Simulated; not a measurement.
TaS2 (CdI2 type, P-3m1) under volume change, LDA (plane waves, PAW), shape and atoms relaxed at each volume.

| V (Å³/atom) | E − E(relaxed) (meV/atom) | P (GPa) |
|---|---|---|
| 16.288 | 29.6 | 6.84 |
| 16.825 | 11.8 | 3.91 |
| 17.362 | 2.6 | 1.62 |
| 17.899 | 0.0 | 0.00 |
| 18.436 | 2.1 | -1.17 |
| 18.972 | 7.2 | -1.88 |
| 19.509 | 14.1 | -2.19 |

**Question.** What does a third-order Birch–Murnaghan fit give for V₀, B₀ and B′?

**Answer.** V₀ = 17.90 Å³/atom, B₀ = 44.7 GPa, B′ = 11.3.

This is a known high-temperature phase of the composition, computed here at zero pressure and temperature. The cell was relaxed with LDA under the symmetry of its start; whether a distortion lowers the energy is not shown. No spin polarisation was allowed. A crystal of weakly bound layers computed without a dispersion correction: the cell and the soft elastic constants depend strongly on that. Scalar-relativistic: spin–orbit coupling is off unless named, which matters more the heavier the elements.

Potentials: the earlier of the program's two PAW sets. The files were generated under PBE; for other functionals the program regenerates the frozen cores, and for LDA and PBEsol the local potential too.
